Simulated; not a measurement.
How far is this Al₃Ir from the hull?

All numbers below come from DFT PBE, scalar-relativistic, plane waves, PAW. Settings: cutoff 420 eV, Γ-centred meshes spaced at most about 0.3 Å⁻¹, and about 0.25 Å⁻¹ or finer for metals (2π included), Gaussian smearing. No spin polarisation.

Energies over the elements count from the elements' standard structures at the same level, with no fitted energy shifts.

Temperature and zero-point effects are left out. Spin–orbit coupling, which can matter for Ir, is left out.

The competitors are the elements and 4 reference phases of this chemical system (from databases or known types: Al3Ir, Al9Ir2, AlIr, AlIr3), relaxed at the same level; other known phases may be missing.

The candidate was reached from: a relaxed cell, shaken at random and relaxed again.

```
Al Ir
1.0
    -1.94757    1.94757    3.83112
     1.94757   -1.94757    3.83112
     1.94757    1.94757   -3.83112
Al Ir
3 1
Direct
  0.75000 0.25000 0.50000
  0.25000 0.75000 0.50000
  0.50000 0.50000 0.00000
  0.00000 0.00000 0.00000
```

**Question.** Is it stable, and against what?

**Answer.** Not the lowest form: another structure of the same formula lies lower. Its formation energy is -0.471 eV/atom. The lowest competing phase at this composition is this:

```tsv
phase	space group	source	share of atoms	ΔE_f (eV/atom)
Al3Ir	P6_3/mmc (No. 194)	Materials Project	1.0000	-0.650
```

The candidate lies 179 meV/atom above this phase. The candidate matches no cell in the subsets of the Crystallography Open Database and the Materials Project at hand. It is metastable at best. Whether it is a true minimum wasn't tested by phonons. It has the TiAl3 (D0_22) type.
